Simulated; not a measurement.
Screening note. A film clamped on a beam works by its effective transverse coefficient e₃₁,f, which adds the part that comes from the free strain along the normal.

AlN serves as the reference. c-oriented films; the sign of axis 3 is chosen so that e₃₃ is positive. Field 50 V/μm.

Levels of theory: e₃₁, e₃₃, C₁₃, C₃₃: LDA, relaxed-ion tensors by finite strain, axis 3 along c; ε₃₃: LDA, linear response at fixed cell.

Runs started from generated or typed cells of the structure named: AlN. Not checked to be the ambient phase: SiC (P6₃mc, hP16); BaTiO3 (R3m, slightly distorted cubic perovskite). No claim is made that these are known or stable phases: Cd2SeS (P3m1, hP4). Known as low-temperature phases: BaTiO3 (R3m, slightly distorted cubic perovskite). Spin–orbit coupling is left out unless named.

```
crystal                                            e₃₁ (C/m²)  e₃₃ (C/m²)  C₁₃ (GPa)  C₃₃ (GPa)  ε₃₃ (static)
-------------------------------------------------  ----------  ----------  ---------  ---------  ------------
ZnSnO3 (R3c)                                             0.82        0.61        135        266          21.2
AlN (wurtzite), reference                               −0.67        1.67        112        370          9.53
SiC (P6₃mc, hP16)                                       −0.07        0.16         61        565          10.7
BaTiO3 (R3m, slightly distorted cubic perovskite)        3.53        4.99         60        292          53.1
Cd2SeS (P3m1, hP4)                                      −0.20        0.36         46         98          10.6
```

Working rules: e₃₁,f = e₃₁ − e₃₃ C₁₃/C₃₃; d₃₃,f = e₃₃/C₃₃; stress = |e₃₁,f| × field; figure = e₃₁,f²/(ε₀ε₃₃) = e₃₁,f²/(0.008854 ε₃₃) in GPa.

Problem. Compute e₃₁,f, d₃₃,f, film stress and harvesting figure for SiC (P6₃mc, hP16), showing the steps.

Solution. 
1. e₃₁,f = −0.07 − 0.16 × 61/565 = −0.087 C/m²
2. d₃₃,f = 1000 × 0.16/565 = 0.28 pm/V
3. film stress: |−0.087| × 50 = 4.4 MPa
4. harvesting figure: (−0.087)²/(0.008854 × 10.7) = 0.080 GPa

Problem. Rank all rows by harvesting figure, highest first.

Solution. The same steps for every row:

| crystal | e₃₁,f (C/m²) | d₃₃,f (pm/V) | film stress (MPa) | harvesting figure (GPa) |
|---|---|---|---|---|
| ZnSnO3 (R3c) | 0.510 | 2.3 | 26 | 1.4 |
| AlN (wurtzite), reference | −1.176 | 4.5 | 59 | 16 |
| SiC (P6₃mc, hP16) | −0.087 | 0.28 | 4.4 | 0.080 |
| BaTiO3 (R3m, slightly distorted cubic perovskite) | 2.505 | 17 | 130 | 13 |
| Cd2SeS (P3m1, hP4) | −0.369 | 3.7 | 18 | 1.5 |

By harvesting figure (highest first): AlN (16 ×/÷ 1.32) ≈ BaTiO3 (R3m, slightly distorted cubic perovskite) (13 ×/÷ 1.51), Cd2SeS (P3m1, hP4) (1.5 ×/÷ 1.31) ≈ ZnSnO3 (1.4 ×/÷ 1.6), SiC (P6₃mc, hP16) (0.080 ×/÷ 1.3). The ×/÷ follows from allowances picked for this note (e₃₁ 12 %, e₃₃ 12 %, C₁₃ 10 %, C₃₃ 10 %, ε₃₃ 12 %, 12 % for the model), carried to first order in the logarithm and added in quadrature; ≈ joins neighbours closer than their two factors, as logarithms, added in quadrature. On this figure 0 of 4 candidates do clearly better than the reference.

Single-domain 0 K values; domain walls add much in ferroelectric films. Where several phases of a formula are at hand, those over 0.1 eV/atom above the lowest were not drawn (by r²SCAN where it compared them, else by the largest value; a layered or molecular lowest phase counts only with a dispersion term); other phases could lie lower still. Rows were sampled with a lean to familiar crystals, related or not, whatever their agreement with measurement; tables with many equal figures were not kept. Limits of the draw: polar uniaxial crystals, |e₃₃| over 0.1 C/m², ε₃₃ under 300; no unfamiliar magnets, and cubic perovskites only if shown or known to be stable. As a rule kept out of such tables: 4f compounds, open-shell compounds run without a Hubbard term, cells found unstable in the tests at hand, cells close to a higher symmetry, and runs set to a pressure or over 12 % in volume from the crystal's fullest run.
